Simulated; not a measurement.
Data:

AlBRu3:
```xyz
5
Lattice="4.0124 0.0000 0.0000 0.0000 4.0124 0.0000 0.0000 0.0000 4.0124" Properties=species:S:1:pos:R:3 pbc="T T T"
Al     0.0000     0.0000     0.0000
Ru     0.0000     2.0062     2.0062
Ru     2.0062     0.0000     2.0062
Ru     2.0062     2.0062     0.0000
B      2.0062     2.0062     2.0062
```

This is the PBEsol-relaxed structure.

Task: All from PBEsol in a plane-wave PAW code, unless another level is named. Predict the electronic character.

Result: metallic (no gap).

Task: Next, the density of states at the Fermi level?

Result: 1.5 states/eV per atom (mean over ±0.08 eV).

Task: And the formation energy from the elements (no fitted shifts)?

Result: -0.078 eV/atom.

Task: Next, the gap with spin–orbit coupling?

Result: none (metallic).

Space group Pm-3m (cubic perovskite). The start of the workflow was typed in or built on a structure type; neither database checked (COD, Materials Project) lists it. Its standing as an ambient phase is unchecked. The PBEsol relaxation kept the symmetry of its start. At this level the phase is dynamically unstable (imaginary phonons). The run is not spin-polarised. The volume moved by -16 % from the start of the relaxation. The references are the lowest solids computed at this level, not always the standard phases. Scalar-relativistic: spin–orbit coupling is off unless named, which matters more the heavier the elements.

Potentials: the earlier of the program's two PAW sets. The files were generated under PBE; for other functionals the program regenerates the frozen cores, and for LDA and PBEsol the local potential too.
